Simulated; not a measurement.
## ScIr3: distorted cells

These are results of an electronic-structure code, DFT PBEsol, scalar-relativistic, plane waves, PAW, not measurements.

Settings: cutoff 420 eV, Γ-centred mesh 10×10×10 on the computed 4-atom cell, Gaussian smearing of 0.10 eV; no spin polarisation.

Reference cell:

```
CELL_PARAMETERS angstrom
3.92767 0.00000 0.00000
0.00000 3.92767 0.00000
0.00000 0.00000 3.92767
ATOMIC_POSITIONS crystal
Sc 0.00000 0.00000 0.00000
Ir 0.00000 0.50000 0.50000
Ir 0.50000 0.50000 0.00000
Ir 0.50000 0.00000 0.50000
```

Each variant moves atoms of this cell by the vectors given, if any (Å), and then applies a symmetric strain (tensor components, Cartesian axes). The reference cell isn't relaxed at this level. Energies are per atom at zero smearing, counted from the lowest variant. Pressure is positive in compression.

1. no strain; moves: Ir2 (0.000, 0.000, 0.045)
2. strain (xx yy zz yz xz xy, %) -0.14 -0.14 -0.14 0.00 0.00 0.00
3. strain (xx yy zz yz xz xy, %) 4.84 3.53 4.05 0.19 1.00 -0.51; moves: Sc1 (0.143, -0.030, 0.140); Ir2 (-0.106, 0.140, -0.025); Ir3 (-0.042, -0.083, -0.030); Ir4 (0.006, -0.027, -0.085)

| result | ΔE (meV/atom) | P (GPa) | largest force (eV/Å) |
| --- | --- | --- | --- |
| A | 302.1 | -23.92 | 1.47 |
| B | 0.0 | -5.21 | 0.00 |
| C | 4.7 | -6.11 | 0.43 |

Q: Which variant gave which result?

A: A is 3, B is 2, C is 1. The pressure falls as the cell grows: from the smallest volume to the largest the variants are 2, 1, 3.

Spin–orbit coupling is left out, which can shift energies with elements as heavy as these. Spin polarisation was left out, and a magnetic state may lie lower.

Time and hardware: 3 timed runs behind this (PBEsol single point; inputs of 4 atoms) took 11 s to 2.8 min of wall time each, on one thread (processor not recorded). Launch command: `dft run input.yaml --threads 1 --pin off --max-ram 1331MiB --backend cpu --events-out ev --progress --plain --runs-dir out`. The program was a development build.
